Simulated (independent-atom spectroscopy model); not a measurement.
# X-ray reflectivity of CaF₂ / SiO₂

Model calculation of the specular X-ray reflectivity by Parratt recursion with Névot-Croce roughness and Henke factors; no beam divergence or background; θ is the grazing angle of incidence, not 2θ. Photon energy 17479.3 eV; layers from the top.

| layer | density (g/cm³) | thickness (nm) | roughness of its top (nm) |
| --- | --- | --- | --- |
| CaF₂ | 3.14 | 6.64 | 0.96 |
| SiO₂ | 2.2 | substrate | 0.88 |

| θ (°) | log₁₀ R |
| --- | --- |
| 0.1 | -0.15 |
| 0.15 | -1.18 |
| 0.2 | -1.83 |
| 0.25 | -2.54 |
| 0.3 | -3.32 |
| 0.35 | -3.77 |
| 0.4 | -3.84 |
| 0.45 | -4.03 |
| 0.5 | -4.39 |
| 0.55 | -4.95 |
| 0.6 | -5.69 |
| 0.65 | -6.07 |
| 0.7 | -6.07 |
| 0.75 | -6.26 |
| 0.8 | -6.65 |
| 0.85 | -7.28 |
| 0.9 | -8.22 |
| 0.95 | -8.73 |
| 1 | -8.61 |
| 1.05 | -8.81 |

The reflectivity stays below one half from 0.15° on. Away from its ends the grid shows 1 minimum deeper than 0.02 in log₁₀ R, and log₁₀ R is -8.8 at 1.05°.
